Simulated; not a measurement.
**How the vibrations of Li2Pt change with volume**

All numbers below come from an electronic-structure code, DFT PBEsol, scalar-relativistic, plane waves, PAW. Cutoff 420 eV, 12×12×16 k-points (Γ-centred), Fermi-Dirac smearing of 0.15 eV. No spin polarisation. Phonons by linear response, acoustic sum rule imposed.

Relaxed structure:
Space group P6/mmm (No. 191). a = 4.165 Å, b = 4.165 Å, c = 2.636 Å, α = 90.00°, β = 90.00°, γ = 120.00°
```
atom site symmetry x y z
  Li    2d      -6m2  0.3333  0.6667  0.5000
  Pt    1a     6/mmm  0.0000  0.0000  0.0000
```

In a metal, frequencies depend on the k mesh and the smearing, soft modes most. Spin–orbit coupling is left out, which can shift energies with elements as heavy as these.

Cells at 0.98 and 1.02 times the equilibrium volume were relaxed in shape and atoms as far as symmetry leaves them free; γ = −d ln ν / d ln V, modes matched by rank.

Problem. Give the optical frequencies at Γ (cm⁻¹) at the three volumes and the mode Grüneisen parameters.

Solution.
| 0.98 V | V | 1.02 V | γ | degeneracy |
| --- | --- | --- | --- | --- |
| 24i | 40i | 50i | – | 1 |
| 217 | 209 | 201 | 1.98 | 1 |
| 273 | 260 | 248 | 2.47 | 2 |
| 510 | 497 | 485 | 1.24 | 2 |

i marks imaginary modes: the cell is unstable against these displacements at all three volumes, and γ isn't given for them.

Problem. What pressures hold the two strained cells, and what bulk modulus follows?

Solution. 1.42 GPa at 0.98 V and -1.28 GPa at 1.02 V, so B = −dP/d ln V ≈ 67 GPa.

Wall time of the runs, where recorded: PBEsol fixed-volume relaxation (2 runs, 3 atoms), 18 s each; PBEsol cell relaxation (3 atoms), 26 s; PBEsol phonon run (3 runs), 70 s to 2.1 min each. They ran on one thread of Arm Neoverse V1 or Intel Xeon Platinum 8488C (Sapphire Rapids). The times give a sense of scale, and aren't a controlled comparison. The hosts were shared, and the program was a development build.
